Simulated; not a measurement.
Unnamed-code input:

Unnamed-code input:
```yaml
crystal:
  lattice:
    - [0.0, 2.2489277824, 2.2489277824]
    - [2.2489277824, 0.0, 2.2489277824]
    - [2.2489277824, 2.2489277824, 0.0]
  atoms:
    - { symbol: Ga, position: [0.0, 0.0, 0.0] }
    - { symbol: N, position: [0.25, 0.25, 0.25] }
kpoints:
  mp_grid: { grid: [11, 11, 11] }
  band_path:
    path:
      - [[0.0, 0.0, 0.0], [0.5, 0.0, 0.5], [0.625, 0.25, 0.625]]  # Γ-X-U
      - [[0.375, 0.375, 0.75], [0.0, 0.0, 0.0], [0.5, 0.5, 0.5], [0.5, 0.25, 0.75], [0.5, 0.0, 0.5]]  # K-Γ-L-W-X
      - [VBM, CBM]
    npoints: 18
hamiltonian:
  xc: r2scan
  pseudopotentials: { kind: paw }
scf:
  n_extra_bands: 8
  convergence: { dr2_threshold: 0.0000000001 }
  occupations: { method: fixed }
checkpoint: { write: static.run }
output:
  forces: true
  stress: true
  eigenvalues: true
  cutoff_correction: 700 eV
  dos:
    e_range: [-15.0, 12.0]
    de: 0.05
    nscf_kmesh: { grid: [16, 16, 16] }
    projected: { site_lists: { cell: [Ga, N] } }
```

Output (shortened):

```
Pseudopotentials: kind: paw
Pseudopotential: Ga, paw, valence charge 13
Pseudopotential: N, paw, valence charge 5
Functional definition: r2SCAN
Crystal: 2 atoms, lattice volume = 22.749 Å³
Basis set: ecut = 500 eV, 561 PW (Γ), exchange–correlation on 96×96×96 points (64 copies of the dense FFT grid, shifted against one another)
Bands: 17, of which v1, the nominal top of the filled ones, is band 9 counted from 1 (8 counted from 0)
Symmetry: 24 space group operations
Space group: F-43m (ITA 216), of the structure as read, at distance tolerance 2.8e-5 Å
k-points: 56 of 1331 (time reversal used)
PAW frozen core: Ga, regenerated for the run's functional
PAW frozen core: N, regenerated for the run's functional
Initial wavefunctions: pseudopotential atomic-orbital guess
Eigensolver: davidson
Functional: x = r2scan, c = r2scan; τ floored in thin density (d = 2e-4 eV/Å³)
SCF iter   1: F=—  HF=-4176.341429 eV  |F-HF|=—  |Δ(HF+E_count)|=         —  Δρ=1.24e-2  dr2=1.34e-2  dr2_τ=9.53e-2  ethr=1.77e-3  ⟨swp⟩=4.2  Hψ=4042  notcnv=0  defer=274
all-band conjugate gradients solve this SCF's bands
preconditioner: auto → none
SCF iter   2: F=—  HF=-4176.372970 eV  |F-HF|=—  |Δ(HF+E_count)|=   3.15e-2  Δρ=4.55e-3  dr2=2.94e-3  dr2_τ=1.07e-4  ethr=7.45e-5  ⟨swp⟩=2.1  Hψ=2022  notcnv=0  defer=334
SCF iter   3: F=—  HF=-4176.373047 eV  |F-HF|=—  |Δ(HF+E_count)|=   7.73e-5  Δρ=3.16e-3  dr2=7.36e-4  dr2_τ=6.21e-5  ethr=1.63e-5  ⟨swp⟩=2.1  Hψ=1344  notcnv=0  defer=334
SCF iter   4: F=—  HF=-4176.373145 eV  |F-HF|=—  |Δ(HF+E_count)|=   9.75e-5  Δρ=7.55e-4  dr2=1.00e-4  dr2_τ=3.08e-5  ethr=4.09e-6  ⟨swp⟩=2.9  Hψ=1372  notcnv=0  defer=334
SCF iter   5: F=—  HF=-4176.373135 eV  |F-HF|=—  |Δ(HF+E_count)|=   9.58e-6  Δρ=1.43e-4  dr2=4.50e-6  dr2_τ=2.50e-7  ethr=5.57e-7  ⟨swp⟩=2.4  Hψ=1077  notcnv=0  defer=194
SCF iter   6: F=—  HF=-4176.373137 eV  |F-HF|=—  |Δ(HF+E_count)|=   1.28e-6  Δρ=9.95e-5  dr2=2.19e-6  dr2_τ=1.22e-7  ethr=2.50e-8  ⟨swp⟩=2.1  Hψ=1060  notcnv=0  defer=174
SCF iter   7: F=—  HF=-4176.373137 eV  |F-HF|=—  |Δ(HF+E_count)|=   1.35e-7  Δρ=4.85e-5  dr2=5.23e-7  dr2_τ=5.50e-9  ethr=1.22e-8  ⟨swp⟩=1.0  Hψ=778  notcnv=0  defer=174
SCF iter   8: F=—  HF=-4176.373137 eV  |F-HF|=—  |Δ(HF+E_count)|=   9.64e-8  Δρ=1.03e-5  dr2=2.47e-8  dr2_τ=2.02e-10  ethr=2.91e-9  ⟨swp⟩=1.8  Hψ=889  notcnv=0  defer=174
SCF iter  10: F=-4176.373137 eV  HF=-4176.373137 eV  |F-HF|=0.00e0  |Δ(HF+E_count)|=  3.82e-11  Δρ=5.84e-8  dr2=8.30e-13  dr2_τ=1.09e-14  ethr=1.00e-12  ⟨swp⟩=8.4  Hψ=4486  notcnv=0
SCF 1 converged in 10 iterations: F = -4176.373137 eV  dr2 = 8.30e-13
NSCF: frozen V_eff on 16 k-points
NSCF: frozen V_eff on 16 k-points
NSCF: frozen V_eff on 10 k-points
NSCF: frozen V_eff on 2 k-points
NSCF: frozen V_eff on 2 k-points
NSCF: frozen V_eff on 2 k-points
NSCF: frozen V_eff on 2 k-points
NSCF: frozen V_eff on 2 k-points
NSCF: frozen V_eff on 2 k-points
NSCF: frozen V_eff on 129 k-points
NSCF: frozen V_eff on 145 k-points
SCF converged after 10 iterations
Free energy (F): -4176.373137 eV
Harris-Foulkes:  -4176.373137 eV  (|F-HF|=0.00e0)
Internal energy: -4176.373137 eV  (E = F + TS)
E sigma→0 (E₀):  -4176.373137 eV
Estimated correction to a cutoff of 700 eV: -0.003481 eV
Fermi energy:    9.466819 eV
--- Per-component energies (eV) ---
  E_band       = -15.025503
  E_kinetic    = 247.082350
  E_local      = -1948.461483  (includes V_loc(G=0)·N_el)
  E_nonlocal   = 476.371545
  E_hartree    = 898.967453
  E_xc         = -121.775111
  E_vxc        = -143.644505  (∫ρ·V_xc dr)
  E_paw        = -2137.212492  (= ΣΔE_a)
  E_vpaw       = -452.159998  (= ΣTr[D̂ρ^β])
  E_aug_tail   = -0.000022  (compensation charges beyond the density's cutoff)
  E_vtau       = 7.851714  (kinetic-family band-sum trace: ∫τ·v_τ [+ j·A + Jᵃ·Aᵃ] dr)
  E_ewald      = -1590.662742
  E_core_change = -0.682634  (= ΣΔE_core)
  E_smearing   =  0.000000  (= −TS)
  E_closure    = 0.000000  (closes the sum)
  Σ components = -4176.373137   (vs F -4176.373137, Δ=0.00e0)
  [band-id]    e_kinetic+e_local+e_nonlocal+2·e_hartree+e_vxc+e_vpaw+e_augmentation_tail+e_vtau = -15.025493   (vs E_band -15.025503, Δ=9.29e-6)
--- Forces (eV/Å), atoms counted from 1 ---
  atom   1  Ga     0.00000000     0.00000000     0.00000000
  atom   2  N      0.00000000     0.00000000     0.00000000
  max |Σ_I F_I| component: 6.01e-17 eV/Å
--- Stress (GPa, compression-positive) ---
        0.005209       0.000000       0.000000
        0.000000       0.005209       0.000000
        0.000000       0.000000       0.005209
  P = ⅓ Tr σ = 0.0052 GPa (0.052 kbar)
  The stress holds the Pulay correction. Without it, at fixed plane waves, as pw.x and ABINIT print it: P = -0.0944 GPa
  The stress includes an estimate of the error left by incomplete SCF convergence (largest component  0.0000 GPa …
--- Band table (eV; the first three rows and the last of 56) ---
  k-point 0: bands = ["-7.3144", "-4.4295", "-4.4295", "-4.4295", "-4.0809", "-4.0809", "9.4668", "9.4668", "9.4668", "11.6353", "20.5299", "20.5299", "20.5299", "28.1131", "29.2070", "29.2070", "29.2070"]
  k-point 1: bands = ["-7.2227", "-4.4175", "-4.4175", "-4.3961", "-4.0820", "-4.0820", "8.5272", "9.3750", "9.3750", "12.3750", "20.1039", "20.6744", "20.6744", "27.8733", "27.8733", "28.0102", "29.4625"]
  k-point 2: bands = ["-6.9810", "-4.3882", "-4.3882", "-4.2673", "-4.0817", "-4.0817", "6.8574", "9.1412", "9.1412", "13.4412", "19.3671", "20.9324", "20.9324", "26.9443", "27.0105", "27.0105", "31.5514"]
  k-point 55: bands = ["-6.1473", "-4.2701", "-4.2281", "-4.0887", "-4.0651", "-2.2978", "3.6502", "5.3392", "6.2427", "16.1365", "18.4865", "20.4660", "21.6892", "25.6010", "29.7111", "34.2209", "34.7918"]
  band table: 17 of 17 bands, residual norms ≤ 1.0e-3 eV
```

Cost: about 17 core-seconds (a rough figure) on shared cores.

The cell was relaxed with r²SCAN under the symmetry of its start. Spin–orbit coupling is left out wherever it is not named.

Potentials: the later of the program's two PAW sets.

The unnamed code is a plane-wave DFT program.
